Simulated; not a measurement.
The relaxed structure here is a generated cell of ZnCu2SnSe4: the first start was made by a random draw of sites in a space group, and the end was not matched to a known phase here, so it may be hypothetical. Known forms of ZnCu2SnSe4 include space group No. 82.

A relaxed structure of ZnCu₂SnSe₄. Calculation: PBE (plane waves to 420 eV, PAW, scalar-relativistic).

```cif
data_Cu2Se4SnZn
_chemical_formula_sum 'Cu2 Se4 Sn1 Zn1'
_space_group_name_H-M_alt 'P 1'
_space_group_IT_number 1
_cell_length_a 6.95944
_cell_length_b 6.95944
_cell_length_c 6.95944
_cell_angle_alpha 121.762
_cell_angle_beta 121.762
_cell_angle_gamma 86.974
loop_
_space_group_symop_operation_xyz
  'x, y, z'
loop_
_atom_site_label
_atom_site_type_symbol
_atom_site_fract_x
_atom_site_fract_y
_atom_site_fract_z
_atom_site_occupancy
Cu1 Cu 0.72924 0.72924 0.00000 1
Cu2 Cu 0.27076 0.27076 0.00000 1
Se1 Se 0.50000 0.50000 0.50000 1
Se2 Se 0.00000 0.00000 0.50000 1
Se3 Se 0.50000 0.00000 0.00000 1
Se4 Se 0.00000 0.50000 0.00000 1
Sn1 Sn 0.00000 0.00000 0.00000 1
Zn1 Zn 0.50000 0.50000 0.00000 1
```

Task: Determine the symmetry and give the standard cell with its independent sites.

Result: Space group I4/mmm (No. 139); a = b = 6.773 Å, c = 10.099 Å, α = β = γ = 90.00°

```
atom  site  symmetry       x       y       z
----  ----  --------  ------  ------  ------
Cu      4e       4mm  0.0000  0.0000  0.2708
Se      8f     ..2/m  0.2500  0.2500  0.2500
Sn      2a     4/mmm  0.0000  0.0000  0.0000
Zn      2b     4/mmm  0.0000  0.0000  0.5000
```

Task: Give the shortest distances between elements (the closest pairs, up to four, under 3.6 Å).

Result: Cu–Zn 2.31 Å; Cu–Se 2.40 Å; Cu–Sn 2.73 Å; Se–Se 3.39 Å.

```yaml
volume_per_atom: 28.96 Å³
band_gap: no gap (metallic)
Density of states at the Fermi level: about 0.79 states/eV/atom (0.05 eV Fermi–Dirac broadening, 10×10×10 k-mesh)
```

No spin polarisation in the result.

The run could not lose the symmetry of its start, so the end can be a saddle point.
